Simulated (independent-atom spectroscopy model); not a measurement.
Calculated thin-foil intensities (RBEB ionisation, xraylib yields and rates) for an ideal detector. Only a fixed set of main lines is modelled (Kα, Kβ; from Sc Lℓ, Lη, Lα, Lβ1-4,6,15, Lγ1-3; from Gd Mα and Mβ, which are rough), and Siegbahn partners within 80 eV are merged at their weighted mean. Lines under 0.5 % are left out. Conditions: 300 keV beam, spectrum up to 10 keV.

Question: Which composition gives this spectrum?

```csv
energy (keV),relative intensity
0.183,23.3
0.525,100.0
1.254,60.4
```

In this model the signal per atom, relative to the largest, is 0.385 for the peak at 0.183, 0.662 for the peak at 0.525, 1.00 for the peak at 1.254.

A. Mg₃B₂O₆
B. Mg₂B₂O₃
C. Mg₂BO₄
D. Mg₂B₂O₅

Answer: D. Assignments: 0.183 B Kα1,2, 0.525 O Kα1,2, 1.254 Mg Kα1,2. Intensity over signal per atom gives B 23.3/0.385 ≈ 60, O 100.0/0.662 ≈ 150, Mg 60.4/1.00 ≈ 60, in the ratio 2 : 5 : 2.
